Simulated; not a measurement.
# Co₃O₄, first-principles data

Co₃O₄:
```yaml
crystal:
  lattice:
    - [0.00000, 4.01999, 4.01999]
    - [4.01999, 0.00000, 4.01999]
    - [4.01999, 4.01999, 0.00000]
  atoms:
    - { symbol: Co, position: [0.87500, 0.37500, 0.37500] }
    - { symbol: Co, position: [0.37500, 0.87500, 0.37500] }
    - { symbol: Co, position: [0.37500, 0.37500, 0.87500] }
    - { symbol: Co, position: [0.75000, 0.75000, 0.75000] }
    - { symbol: Co, position: [0.00000, 0.00000, 0.00000] }
    - { symbol: Co, position: [0.37500, 0.37500, 0.37500] }
    - { symbol: O, position: [0.61167, 0.61167, 0.61167] }
    - { symbol: O, position: [0.13833, 0.13833, 0.13833] }
    - { symbol: O, position: [0.13833, 0.13833, 0.58502] }
    - { symbol: O, position: [0.61167, 0.61167, 0.16498] }
    - { symbol: O, position: [0.61167, 0.16498, 0.61167] }
    - { symbol: O, position: [0.13833, 0.58502, 0.13833] }
    - { symbol: O, position: [0.16498, 0.61167, 0.61167] }
    - { symbol: O, position: [0.58502, 0.13833, 0.13833] }
```
The run is spin-polarised; directions of the spins, atom by atom: 0 0 0 ↓ ↑ 0 0 0 0 0 0 0 0 0.

Space group Fd-3m (No. 227); conventional cell a = 8.0400 Å, b = 8.0400 Å, c = 8.0400 Å, α = 90.00°, β = 90.00°, γ = 90.00°.

Method: DFT-r²SCAN with PAW potentials. The cell and atoms are relaxed at this level. Other levels are named where they apply.

Cell and energy:

```yaml
volume_per_atom: 9.28 Å³
density: 6.15 g/cm³
Formation energy from the elements (no fitted shifts): -1339 meV/atom
```

Electronic structure:

```yaml
band_gap: 1.09 eV (direct)
valence_band_maximum: at X
conduction_band_minimum: at X (3 equivalent valleys)
```

Magnetism:

```yaml
magnetic_order: antiferromagnetic
net_moment: 0.00 μB per atom
```

The workflow started from a Materials Project entry (that database holds measured and hypothetical structures alike); the Crystallography Open Database files this formula in space group No. 227, but the cells were not matched. Whether it is the stable phase at ambient conditions was not checked. Symmetry was held in the r²SCAN relaxation, as lowered by the spin order; whether a distortion lowers the energy is not shown. Magnetic state: antiferromagnetic, chosen from 2 collinear starts compared on coarse meshes (ties went to the first, and starts can fall back to one state), not a proven ground state. Other orbital occupations within this spin state were not tried. No Hubbard U is applied. Point labels and valley counts follow the cell and symmetry of the run, lower than the named group. The references are the lowest solids computed at this level, not always the standard phases (solids in place of the gases).

Potentials: the earlier of the program's two PAW sets. The files were generated under PBE; for other functionals the program regenerates the frozen cores, and for LDA and PBEsol the local potential too.
